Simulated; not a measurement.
An input for a plane-wave PAW code:

```yaml
crystal:
  lattice:
    - [4.4012089093, 0.0, 0.0]
    - [-2.2006044546, 3.8115587228, 0.0]
    - [0.0, 0.0, 4.6658448628]
  atoms:
    - { symbol: Ra, position: [0.0, 0.0, 0.0] }
    - { symbol: Cu, position: [0.3333333333, 0.6666666667, 0.5] }
    - { symbol: Cu, position: [0.6666666667, 0.3333333333, 0.5] }
basis:
  ecutwfc: 600
  ecutrho_ratio: 5
kpoints:
  mp_grid: { grid: [10, 10, 8] }
hamiltonian:
  xc: pbe
scf:
  occupations: { method: gaussian, width: 0.05 }
output:
  forces: true
  stress: true
  eigenvalues: true
relax:
  f_tol: 0.01
  max_steps: 40
  cell: { stress_tol: 0.1, fix: [volume] }
```

This is a trial structure made by placing the elements on a prototype's sites, so it needn't be the stable form.

Task: Before reading the output: what should come out?

Result: Energy lowered by 0.0 meV/atom, pressure 0.8 GPa, gap on the mesh zero (metallic) (PBE, scalar-relativistic).

The output:

```
Pseudopotentials: kind: paw
Pseudopotential: Ra, paw, valence charge 20, recommended cutoff 540 eV (normal), Ra.paw
Pseudopotential: Cu, paw, valence charge 19, recommended cutoff 420 eV (normal), Cu.paw
Crystal: 3 atoms, lattice volume = 78.272 Å³
Basis set: ecut = 600 eV, 2593 PW (Γ), exchange–correlation on 80×80×90 points (8 copies of the dense FFT grid, shifted against one another)
Bands: 35, of which v1, the nominal top of the filled ones, is band 29 counted from 1 (28 counted from 0)
Symmetry: 24 space group operations
Space group: P6/mmm (ITA 191), of the structure as read, at distance tolerance 4.3e-5 Å
k-points: 70 of 800
Initial density: superposition of atomic densities (chi_scale 0.1, normalization cell, long waves kept (reshape's long-wave potential 0.00 eV rms))
Initial wavefunctions: pseudopotential atomic-orbital guess
Functional: x = pbe(κ = 0.804, μ = 0.21951), c = pbe(β = 0.06672)
```

SCF trace (energy estimate counted from the last row; the run made several SCF loops, for ionic steps, more bands or searches for a lower state, numbered loop.iteration):
```tsv
iteration	ΔE (eV)	density residual (eV)
1.1	-22.785	3.95e2
1.2	-1.614	1.23e1
1.3	-0.649	5.49e0
1.4	-0.234	1.39e0
1.5	-0.021	2.20e-1
1.6	-0.006	4.14e-2
1.7	2.6e-04	4.24e-4
1.8	7.6e-05	8.36e-5
1.9	7.0e-05	2.33e-5
1.10	7.3e-05	4.36e-7
1.11	7.3e-05	6.77e-8
2.1	-5.0e-06	6.78e-6
2.2	-1.0e-06	1.40e-6
…	…	…
3.3	0.000	3.87e-10
3.4	0.000	1.70e-10
3.5	0.000	1.09e-11
3.6	0.000	2.79e-12
```

```
SCF converged after 6 iterations
Free energy (F): -28608.408771 eV
E sigma→0 (E₀):  -28608.407975 eV
Entropy (-TS):   -0.001593 eV (-0.531 meV/atom)
Fermi energy:    11.647769 eV
--- Per-component energies (eV) ---
  E_band       = -1444.344885
  E_kinetic    = 926.110825
  E_local      = -13503.386493  (includes V_loc(G=0)·N_el)
  E_nonlocal   = 1270.002059
  E_hartree    = 5811.103341
  E_xc         = -775.451411
  E_vxc        = -423.048466  (∫ρ·V_xc dr)
  E_paw        = -14759.615058  (= ΣΔE_a)
  E_vpaw       = -1336.230050  (= ΣTr[D̂ρ^β])
  E_aug_tail   = 0.000375  (compensation charges beyond the density's cutoff)
  E_ewald      = -7577.170817
  E_smearing   = -0.001593  (= −TS)
--- Forces (eV/Å), atoms counted from 1 ---
  atom   1  Ra     0.00000000     0.00000000     0.00000000
  atom   2  Cu     0.00000000     0.00000000     0.00000000
  atom   3  Cu     0.00000000     0.00000000     0.00000000
--- Stress (GPa, compression-positive) ---
        0.783589       0.000000       0.000000
        0.000000       0.783589       0.000000
        0.000000       0.000000       0.694848
  P = ⅓ Tr σ = 0.7540 GPa (7.540 kbar)
--- Relaxed structure (2 steps of the walk, 2 accepted, 1 SCFs on fresh bases) ---
  F+E_penalty+E_count = -28608.40877150 eV   max|allowed force component| = 2.910e-17 eV/Å   (the final SCF, on the basis selected at the relaxed cell)
  cell:  # Å, volume = 78.2717 Å³
    - [4.40396, 0.00000, 0.00000]
    - [-2.20198, 3.81394, 0.00000]
    - [0.00000, 0.00000, 4.66002]
  atoms:
    - { symbol: Ra, position: [0.00000, 0.00000, 0.00000] }
    - { symbol: Cu, position: [0.33333, 0.66667, 0.5] }
    - { symbol: Cu, position: [0.66667, 0.33333, 0.5] }
```

No spin–orbit coupling, a notable omission for heavy elements.

Wall time of the runs with 3 atoms in the input: PBE fixed-volume relaxation, 48 s; PBE single point, 84 s. They ran on 2 threads (processor not recorded). Each time covers all that its run computed. The program was a development build.
